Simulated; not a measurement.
A starting guess for SiB2Os2:

```yaml
crystal:
  lattice:
    - [1.47580, -5.57940, 0.00000]
    - [1.47580, 5.57940, 0.00000]
    - [0.00000, 0.00000, 2.92330]
  atoms:
    - { symbol: Si, position: [0.00000, 0.00000, 0.00000] }
    - { symbol: Os, position: [0.35307, 0.64693, 0.50000] }
    - { symbol: Os, position: [0.64693, 0.35307, 0.50000] }
    - { symbol: B, position: [0.20579, 0.79421, 0.00000] }
    - { symbol: B, position: [0.79421, 0.20579, 0.00000] }
```

### Question
What pressure and largest force component does r²SCAN in a plane-wave PAW code find here?

### Answer
41.2 GPa and 3.96 eV/Å.

### Question
Cell and atoms are relaxed under the start's symmetry. What changes?

### Answer
The volume grows by 9.2 % and the energy changes by -350 meV/atom; space group Cmmm. Structure at the end of this first relaxation, on a coarse k-mesh:
```yaml
crystal:
  lattice:
    - [1.44044, -6.53917, 0.00000]
    - [1.44044, 6.53917, 0.00000]
    - [0.00000, 0.00000, 2.78973]
  atoms:
    - { symbol: Si, position: [0.00000, 0.00000, 0.00000] }
    - { symbol: Os, position: [0.36710, 0.63290, 0.50000] }
    - { symbol: Os, position: [0.63290, 0.36710, 0.50000] }
    - { symbol: B, position: [0.21184, 0.78816, 0.00000] }
    - { symbol: B, position: [0.78816, 0.21184, 0.00000] }
```

The start of the workflow was typed in or built on a structure type; neither database checked (COD, Materials Project) lists it. Symmetry was held in the r²SCAN relaxation; its stability against distortions is not shown here. No spin polarisation was allowed. Its formation energy is positive at this level, so this hypothetical compound is unstable against the elements and at best metastable. Scalar-relativistic: spin–orbit coupling is off unless named, which matters more the heavier the elements.

Potentials: the earlier of the program's two PAW sets. The files were generated under PBE; for other functionals the program regenerates the frozen cores, and for LDA and PBEsol the local potential too.
